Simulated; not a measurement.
Lu:
```
CELL_PARAMETERS angstrom
      1.73269     1.00037     8.41848
     -1.73269     1.00037     8.41848
      0.00000    -2.00074     8.41848
ATOMIC_POSITIONS crystal
  Lu 0.00000 0.00000 0.00000
  Lu 0.77847 0.77847 0.77847
  Lu 0.22153 0.22153 0.22153
```
The run started spin-polarised and ended ferromagnetic, with 1.52 μB per cell; real Lu metal, in its usual hcp phase, is a Pauli paramagnet with no ordered moment.

Relaxed with r²SCAN+D4.

Q: Which orbitals make up the states near the Fermi level in r²SCAN+D4 (plane waves, PAW)?

A: Within 0.5 eV of the Fermi level: Lu 5d 88 %, outside the projected shells 6 %. Projections are on Löwdin-orthogonalised atomic valence shells; empty p or d shells of many metals are not among them.

Q: Tabulate the density of states.

A: States/eV per cell of 3 atoms, in 0.25 eV bins, energy from the Fermi level.

| E (eV) | total | Lu 4f | Lu 5d | Lu 6s |
|---|---|---|---|---|
| -6.85 | 0.00 | 0.00 | 0.00 | 0.00 |
| -6.60 | 0.03 | 0.00 | 0.00 | 0.03 |
| -6.35 | 0.09 | 0.00 | 0.00 | 0.09 |
| -6.10 | 0.13 | 0.00 | 0.00 | 0.12 |
| -5.85 | 0.22 | 0.00 | 0.01 | 0.20 |
| -5.60 | 0.30 | 0.01 | 0.01 | 0.27 |
| -5.35 | 0.43 | 0.06 | 0.03 | 0.32 |
| -5.10 | 164.60 | 163.96 | 0.20 | 0.41 |
| -4.85 | 4.17 | 3.73 | 0.06 | 0.37 |
| -4.60 | 0.56 | 0.03 | 0.09 | 0.43 |
| -4.35 | 0.61 | 0.01 | 0.12 | 0.46 |
| -4.10 | 0.68 | 0.01 | 0.16 | 0.49 |
| -3.85 | 0.77 | 0.00 | 0.22 | 0.51 |
| -3.60 | 0.86 | 0.00 | 0.29 | 0.54 |
| -3.35 | 0.99 | 0.00 | 0.39 | 0.55 |
| -3.10 | 1.16 | 0.00 | 0.53 | 0.57 |
| -2.85 | 1.43 | 0.00 | 0.78 | 0.59 |
| -2.60 | 1.53 | 0.00 | 0.90 | 0.56 |
| -2.35 | 1.69 | 0.00 | 1.09 | 0.53 |
| -2.10 | 1.97 | 0.00 | 1.41 | 0.49 |
| -1.85 | 2.03 | 0.00 | 1.55 | 0.41 |
| -1.60 | 2.14 | 0.01 | 1.73 | 0.33 |
| -1.35 | 2.06 | 0.00 | 1.74 | 0.24 |
| -1.10 | 2.18 | 0.00 | 1.92 | 0.18 |
| -0.85 | 3.30 | 0.01 | 3.03 | 0.11 |
| -0.60 | 3.46 | 0.01 | 3.13 | 0.10 |
| -0.35 | 3.90 | 0.01 | 3.37 | 0.15 |
| -0.10 | 2.97 | 0.01 | 2.61 | 0.12 |
| 0.15 | 3.14 | 0.01 | 2.85 | 0.11 |
| 0.40 | 3.15 | 0.01 | 2.80 | 0.11 |
| 0.65 | 3.87 | 0.01 | 3.36 | 0.19 |
| 0.90 | 3.99 | 0.01 | 3.52 | 0.17 |
| 1.15 | 4.46 | 0.01 | 3.78 | 0.25 |
| 1.40 | 4.13 | 0.01 | 3.57 | 0.24 |
| 1.65 | 3.85 | 0.01 | 3.35 | 0.20 |
| 1.90 | 3.40 | 0.00 | 3.03 | 0.16 |
| 2.15 | 2.96 | 0.00 | 2.73 | 0.13 |
| 2.40 | 4.14 | 0.00 | 3.87 | 0.14 |
| 2.65 | 4.45 | 0.00 | 4.24 | 0.09 |
| 2.90 | 3.09 | 0.00 | 2.98 | 0.03 |
| 3.15 | 2.65 | 0.00 | 2.56 | 0.04 |
| 3.40 | 3.09 | 0.00 | 2.92 | 0.07 |
| 3.65 | 2.65 | 0.00 | 2.49 | 0.06 |

Space group R-3m (9R (Sm type)). The workflow started from a Materials Project entry (that database holds measured and hypothetical structures alike); the Crystallography Open Database copy checked does not list it. It is not the phase usual at ambient conditions (space group No. 194). The cell was relaxed with r²SCAN+D4 under the symmetry of its start; whether a distortion lowers the energy is not shown. Magnetic state: ferromagnetic, the only order run, not a proven ground state. Other orbital occupations within this spin state were not tried. The pairwise dispersion correction was not fitted to metals. Spin–orbit coupling is left out wherever it is not named.

Potentials: the later of the program's two PAW sets.
